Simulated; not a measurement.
## As₂Pb: course of a relaxation

Method: DFT PBE, scalar-relativistic, plane waves, PAW. Settings: 420 eV cutoff, 6×6×10 k-mesh, Gaussian smearing of 0.10 eV, no spin polarisation.

What was changed in As2Ru: Ru → Pb on all its sites, cell and atoms relaxed.

Spin–orbit coupling is left out, which can shift energies with elements as heavy as these.

Input:

```yaml
crystal:
  lattice:
    - [6.7042376624, 0.0, 0.0]
    - [0.0, 7.3881358394, 0.0]
    - [0.0, 0.0, 3.3365834524]
  atoms:
    - { symbol: As, position: [0.1269763797, 0.3891098923, 0.0] }
    - { symbol: As, position: [0.8730236203, 0.6108901077, 0.0] }
    - { symbol: As, position: [0.6269763797, 0.1108901077, 0.5] }
    - { symbol: As, position: [0.3730236203, 0.8891098923, 0.5] }
    - { symbol: Pb, position: [0.0, 0.0, 0.0] }
    - { symbol: Pb, position: [0.5, 0.5, 0.5] }
basis:
  ecutwfc: 420
kpoints:
  mp_grid: { grid: [6, 6, 10] }
hamiltonian:
  xc: pbe
scf:
  occupations: { method: gaussian, width: 0.1 }
output:
  forces: true
  stress: true
  eigenvalues: true
relax:
  adjacent_minimum: "off"
  f_tol: 0.01
  max_steps: 60
  cell: { stress_tol: 0.1 }
```

F is the free energy. 

At step 3 the energy rises: a step can overshoot before the optimiser corrects it.

Steps:

| step | F − F(1) (eV) | largest force component (eV/Å) | V (Å³/atom) | P (GPa) |
| --- | --- | --- | --- | --- |
| 1 | 0.0000 | 0.224 | 27.545 | 0.43 |
| 2 | -0.1945 | 0.126 | 27.151 | 0.35 |
| 3 | -0.1279 | 0.187 | 26.869 | 0.65 |
| 4 | -0.2263 | 0.004 | 27.280 | -0.10 |
| 5 | -0.2275 | 0.050 | 27.217 | -0.09 |
| 6 | -0.2280 | 0.010 | 27.210 | -0.02 |
| 7 | -0.2280 | 0.010 | 27.210 | -0.02 |

Relaxed structure:

```xyz
6
Lattice="6.9835 0.0000 0.0000 0.0000 7.4960 0.0000 0.0000 0.0000 3.1187" Properties=species:S:1:pos:R:3 pbc="T T T"
As    0.8574    2.9056    0.0000
As    6.1261    4.5904    0.0000
As    4.3492    0.8424    1.5593
As    2.6344    6.6536    1.5593
Pb    0.0000    0.0000    0.0000
Pb    3.4918    3.7480    1.5593
```

The structure is orthorhombic, space group Pnnm (No. 58). The conventional cell has a = 6.984 Å, b = 7.496 Å, c = 3.119 Å, α = 90.00°, β = 90.00°, γ = 90.00°. Around As (site symmetry m) lie 1 As at 2.40 Å. Pb (site symmetry 2/m) has 6 As at 3.03 to 3.18 Å and 2 Pb at 3.12 Å as nearest neighbours.

The run converged. The run took about 3 core-minutes.